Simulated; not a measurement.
## SiS2, first-principles data

SiS2:
```
CELL_PARAMETERS angstrom
     -2.77107     4.82382     2.76143
      2.77107    -4.82382     2.76143
      2.77107     4.82382    -2.76143
ATOMIC_POSITIONS crystal
  S  0.88257 0.79016 0.67273
  S  0.38257 0.70984 0.09241
  S  0.61743 0.29016 0.90759
  S  0.11743 0.20984 0.32727
  Si 0.75000 0.75000 0.00000
  Si 0.25000 0.25000 0.00000
```

Space group Ibam (No. 72); conventional cell a = 5.542 Å, b = 9.648 Å, c = 5.523 Å, α = β = γ = 90.00°.

Method: r²SCAN+D4 (plane waves, PAW). Geometry: relaxed at this level of theory. Other levels are named where they apply.

### Cell and energy

```yaml
volume_per_atom: 24.61 Å³
density: 2.07 g/cm³
Formation energy from the elements (no fitted shifts): -0.75 eV/atom
```

### Electronic structure

```yaml
band_gap: 3.16 eV (indirect)
valence_band_maximum: on the Σ0–Γ line, 18 % of the way from Σ0 (k = 0.271, -0.271, -0.276 in fractions of the reciprocal vectors)
conduction_band_minimum: on the G0–X line, 44 % of the way from G0 (k = 0.406, 0.406, -0.406 in fractions of the reciprocal vectors) (2 equivalent valleys)
smallest_direct_gap_on_the_standard_path: 3.51 eV
electron_effective_mass: 0.71, 0.98, 0.98 mₑ (principal values)
hole_effective_mass: 1.1, 1.3, 4.0 mₑ (principal values)
```

### Mechanics

```yaml
Bulk modulus (Birch–Murnaghan fit): 11.1 GPa
Pressure derivative B′: 9.1
```

### Charges

```yaml
bader_charges: S -1.36, Si +2.72 e
```

Symmetry was held in the r²SCAN+D4 relaxation. The references are the lowest solids computed at this level, not always the standard phases.

Potentials: the later of the program's two PAW sets.
